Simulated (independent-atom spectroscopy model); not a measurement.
**CeMnB₄: electron backscattering and penetration**

Material: CeMnB₄, density 6.452 g/cm³ (from a DFT-relaxed cell). Monte Carlo simulation with 6000 electron tracks, free-atom Dirac elastic cross sections and the Joy-Luo stopping power; no straggling, secondaries or channelling.

Input settings:

```yaml
task: "sem"
elements: ["Ce", "Mn", "B"]
counts: [1, 1, 4]
density: 6.452   # g/cm^3
beam_energy: [10, 25, 50]   # keV
tilt: 30   # deg
```

Beam tilt 30° from the normal.

| beam (keV) | backscatter coefficient | mean exit energy / beam energy | depth holding 99 % of tracks (nm) | median deposition depth (nm) | radius holding 90 % of exits (nm) |
| --- | --- | --- | --- | --- | --- |
| 10 | 0.37 | 0.72 | 460 | 130 | 260 |
| 25 | 0.37 | 0.72 | 2000 | 610 | 1200 |
| 50 | 0.38 | 0.73 | 6500 | 1900 | 3800 |

Run: 2.9 s of CPU time on 1 thread of Intel(R) Xeon(R) Processor @ 2.60GHz (shared host), peak memory 0.87 GiB.
